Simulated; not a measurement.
## Is this TePbF6 structure stable?

The structure comes from a generated guess, relaxed at this level; another structure or a mixture of phases may lie lower.

Computed with DFT PBE, scalar-relativistic, plane waves, PAW. The final run on the 8-atom cell used 420 eV, a Γ-centred 4×4×4 mesh, 0.02 eV smearing and no spin polarisation.

```yaml
crystal:
  lattice:
    - [5.23325, -3.41501, 0.00000]
    - [5.23325, 3.41501, 0.00000]
    - [-3.02619, 0.00000, 5.38401]
  atoms:
    - { symbol: Te, position: [0.00755, 0.00755, 0.98777] }
    - { symbol: Pb, position: [0.49599, 0.49599, 0.50116] }
    - { symbol: F, position: [0.24161, 0.24161, 0.27194] }
    - { symbol: F, position: [0.72107, 0.24714, 0.75579] }
    - { symbol: F, position: [0.79549, 0.18341, 0.20631] }
    - { symbol: F, position: [0.79113, 0.79113, 0.80724] }
    - { symbol: F, position: [0.18341, 0.79549, 0.20631] }
    - { symbol: F, position: [0.24714, 0.72107, 0.75579] }
```

Energies over the elements count from the elements' standard structures at the same level (F₂ as a molecule), with no fitted energy shifts.

Question: These tests were run: energy against the elements; phonons at Γ. What do they show?

Answer:

```csv
test,result
energy against the elements,−2.194 eV/atom
phonons at Γ,lowest optical mode 19 cm⁻¹
```

It fails none of these tests. Other phases of the system weren't compared here, so this isn't yet thermodynamic stability. Phonons away from Γ weren't computed.

These runs have no spin–orbit coupling, which can matter for Pb and Te. The reference form of Te is held partly by dispersion forces, which this level lacks. The run for the phonons used a 4×4×4 k mesh.

Wall-clock times, where recorded: PBE single point (8 atoms), 4.4 s; PBE cell relaxation (8 atoms), 9.7 s; PBE phonon run, 3.7 min. They ran on 4 threads of Arm Neoverse V2. Launch command: `dft run input.yaml --threads 4 --pin off --max-ram 8192MiB --backend cpu --events-out ev --progress --plain --runs-dir out`. Each time covers all that its run computed. The hosts were shared, so the times are rough. The program was a development build.
